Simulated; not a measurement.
CsCl:
```yaml
crystal:
  lattice:
    - [3.96936, 0.00000, 0.00000]
    - [0.00000, 3.96936, 0.00000]
    - [0.00000, 0.00000, 3.96936]
  atoms:
    - { symbol: Cs, position: [0.00000, 0.00000, 0.00000] }
    - { symbol: Cl, position: [0.50000, 0.50000, 0.50000] }
```

Relaxed with LDA. Special points in fractions of this cell's reciprocal vectors: Γ (0.000, 0.000, 0.000); X (0.000, 0.500, 0.000); M (0.500, 0.500, 0.000); R (0.500, 0.500, 0.500).

Problem. List the band energies nearest the valence-band maximum at these points for LDA in a plane-wave PAW code.

Solution. In eV from the valence-band maximum; about four levels below and three above (degenerate sets whole), none deeper than 8.9 eV; points with the same levels are listed once.

```tsv
k	below	above
Γ	-5.63 -5.63 -5.63 0.00 0.00 0.00	4.99 4.99 5.41
X	-5.40 -5.40 -1.51 -0.38 -0.38	6.21 7.93 8.59
M	-5.27 -0.46 -0.46 -0.15	5.75 5.85 7.91 7.91
R	-6.34 -6.34 -6.34 -1.48 -1.48 -1.48	8.86 8.86 8.86
```

Space group Pm-3m (CsCl type). Symmetry was held in the LDA relaxation. Spin–orbit coupling is left out wherever it is not named.

Potentials: the earlier of the program's two PAW sets. The files were generated under PBE; for other functionals the program regenerates the frozen cores, and for LDA and PBEsol the local potential too.
